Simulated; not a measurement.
The following input was run with an electronic-structure code.

```yaml
crystal:
  lattice:
    - [0.0, 3.1938781717, 3.1938781717]
    - [3.1938781717, 0.0, 3.1938781717]
    - [3.1938781717, 3.1938781717, 0.0]
  atoms:
    - { symbol: Sb, position: [0.5, 0.5, 0.5] }
    - { symbol: Pd, position: [0.7580685607, 0.7713940534, 0.6905143247] }
    - { symbol: Pd, position: [0.25, 0.25, 0.25] }
    - { symbol: Pd, position: [0.0, 0.0, 0.0] }
basis:
  ecutwfc: 420
kpoints:
  mp_grid: { grid: [10, 10, 10] }
hamiltonian:
  xc: pbe
scf:
  occupations: { method: gaussian, width: 0.1 }
output:
  forces: true
  stress: true
  eigenvalues: true
```

It can be run as
```bash
dft run input.yaml --threads 1 --pin off --backend cpu --events-out ev --progress --plain --runs-dir out  # memory cap (--max-ram) not shown
```

Method: DFT PBE, scalar-relativistic, plane waves, PAW.

From the run's log, abridged:

```
Pseudopotentials: kind: paw
Pseudopotential: Sb, paw, valence charge 15, recommended cutoff 420 eV (normal)
Pseudopotential: Pd, paw, valence charge 18, recommended cutoff 420 eV (normal)
Functional definition: PBE
Crystal: 4 atoms, lattice volume = 65.161 Å³
Basis set: ecut = 420 eV, 1243 PW (Γ), exchange–correlation on 64×64×64 points (8 copies of the dense FFT grid, shifted against one another)
Bands: 42, of which v1, the nominal top of the filled ones, is band 35 counted from 1 (34 counted from 0)
Symmetry: 1 space group operations
Space group: P1 (ITA 1), of the structure as read, at distance tolerance 4.0e-5 Å
k-points: 504 of 1000 (time reversal used)
Initial density: superposition of atomic densities (neutral atoms: chi_scale 0, normalization atom), corrected by the library's trained network
Initial wavefunctions: pseudopotential atomic-orbital guess
Functional: x = pbe(κ = 0.804, μ = 0.21951497), c = pbe(β = 0.06672455)
SCF iter   1: F=—  HF=-27404.257594 eV  |F-HF|=—  |Δ(HF+E_count)|=         —  Δρ=2.72e-3  dr2=1.98e-3  ethr=1.77e-3  ⟨swp⟩=6.3  Hψ=83952  notcnv=0  defer=77
SCF iter   2: F=—  HF=-27404.258592 eV  |F-HF|=—  |Δ(HF+E_count)|=   9.98e-4  Δρ=1.54e-3  dr2=6.43e-4  ethr=2.87e-6  ⟨swp⟩=2.6  Hψ=40288  notcnv=0  defer=109
SCF iter   3: F=—  HF=-27404.258872 eV  |F-HF|=—  |Δ(HF+E_count)|=   2.79e-4  Δρ=2.32e-4  dr2=3.91e-5  ethr=9.31e-7  ⟨swp⟩=2.1  Hψ=27348  notcnv=0  defer=109
SCF iter   4: F=—  HF=-27404.258877 eV  |F-HF|=—  |Δ(HF+E_count)|=   5.27e-6  Δρ=6.51e-5  dr2=3.94e-6  ethr=5.67e-8  ⟨swp⟩=1.5  Hψ=24281  notcnv=0  defer=109
SCF iter   5: F=—  HF=-27404.258876 eV  |F-HF|=—  |Δ(HF+E_count)|=   4.74e-7  Δρ=1.71e-5  dr2=1.74e-7  ethr=5.71e-9  ⟨swp⟩=2.5  Hψ=32064  notcnv=0  defer=109
SCF iter   6: F=-27404.258876 eV  HF=-27404.258876 eV  |F-HF|=3.70e-9  |Δ(HF+E_count)|=  5.24e-10  Δρ=5.11e-6  dr2=1.20e-8  ethr=1.45e-10  ⟨swp⟩=7.9  Hψ=85219  notcnv=0
SCF 1 converged in 6 iterations: F = -27404.258876 eV  dr2 = 1.20e-8
SCF converged after 6 iterations
Free energy (F): -27404.258876 eV
Harris-Foulkes:  -27404.258876 eV  (|F-HF|=3.70e-9)
Internal energy: -27404.249151 eV  (E = F + TS)
E sigma→0 (E₀):  -27404.254014 eV
Entropy (-TS):   -0.009725 eV (-2.431 meV/atom)
Fermi energy:    18.966634 eV
--- Per-component energies (eV) ---
  E_band       = -518.663520
  E_kinetic    = 1756.629780
  E_local      = -6793.016606  (includes V_loc(G=0)·N_el)
  E_nonlocal   = 1018.958786
  E_hartree    = 2862.639972
  E_xc         = -646.574051
  E_vxc        = -734.180853  (∫ρ·V_xc dr)
  E_paw        = -15832.124061  (= ΣΔE_a)
  E_vpaw       = -1492.339225  (= ΣTr[D̂ρ^β])
  E_aug_tail   = 0.000687  (compensation charges beyond the density's cutoff)
  E_ewald      = -9770.763659
  E_smearing   = -0.009725  (= −TS)
--- Forces (eV/Å), atoms counted from 1 ---
  atom   1  Sb    -0.18283594    -0.34703339     0.04377501
  atom   2  Pd     0.95559153     1.22655051    -0.77214227
  atom   3  Pd    -0.04054823    -0.05499609     0.03739565
  atom   4  Pd    -0.73221608    -0.82453100     0.69098013
--- Stress (GPa, compression-positive) ---
        5.916891       1.922246      -1.976983
        1.922246       5.760224      -1.875585
       -1.976983      -1.875585       6.016566
  P = ⅓ Tr σ = 5.8979 GPa (58.979 kbar)
--- Band table (eV; the first three rows and the last of 504) ---
  k-point 0: bands = ["-65.5763", "-65.5520", "-65.0090", "-31.3807", "-31.3603", "-31.3317", "-31.3202", "-31.3145", "-31.3109", "-30.7842", "-30.7539", "-30.7447", "-10.6386", "-10.6303", "-10.6287", "-10.6115", "-10.6109", "7.2604", "13.5373", "13.5755", "13.8170", "14.1073", "14.1238", "15.4409", "15.5406", "15.5586", "17.0070", "17.2028", "17.2463", "17.3965", "17.4093", "17.5980", "17.6274", "19.0241", "21.1109", "21.4030", "21.4218", "24.2810", "24.2992", "24.5725", "25.4434", "26.3362"]
  k-point 1: bands = ["-65.5762", "-65.5521", "-65.0091", "-31.3808", "-31.3608", "-31.3375", "-31.3148", "-31.3132", "-31.3109", "-30.7856", "-30.7534", "-30.7443", "-10.6388", "-10.6302", "-10.6286", "-10.6114", "-10.6108", "7.3461", "13.4946", "13.5238", "13.6786", "14.2327", "14.2565", "15.4961", "15.5131", "15.5410", "16.7028", "16.9848", "17.0406", "17.5412", "17.5610", "17.5800", "17.6194", "19.1323", "21.2717", "21.4154", "21.4467", "23.5398", "24.1840", "24.1872", "25.9149", "26.5174"]
  k-point 2: bands = ["-65.5758", "-65.5521", "-65.0094", "-31.3812", "-31.3621", "-31.3425", "-31.3157", "-31.3113", "-31.3051", "-30.7888", "-30.7519", "-30.7431", "-10.6392", "-10.6299", "-10.6284", "-10.6112", "-10.6106", "7.5849", "13.3937", "13.4498", "13.4702", "14.5021", "14.5334", "15.3874", "15.4263", "15.4359", "16.3148", "16.6807", "16.7519", "17.5215", "17.5237", "17.7058", "17.7273", "19.3837", "21.0219", "21.4379", "21.4764", "23.0563", "23.8748", "23.9173", "26.0556", "26.8507"]
  k-point 503: bands = ["-65.5752", "-65.5524", "-65.0097", "-31.3814", "-31.3559", "-31.3432", "-31.3200", "-31.3183", "-31.3045", "-30.7848", "-30.7515", "-30.7433", "-10.6383", "-10.6321", "-10.6303", "-10.6106", "-10.6100", "8.4406", "12.3653", "13.6817", "13.7581", "14.9114", "15.0379", "15.0910", "15.5214", "15.5785", "15.7547", "16.1272", "16.2797", "17.1320", "17.4242", "17.5484", "17.5525", "17.7606", "20.5509", "21.1274", "21.3753", "23.0951", "23.6970", "24.9388", "28.1377", "29.4844"]
```

The calculation finished and met its thresholds.

Cost: the PBE single point behind this (4 atoms in its input) took 63 s (wall time) on one thread (processor not recorded). The program was a development build.
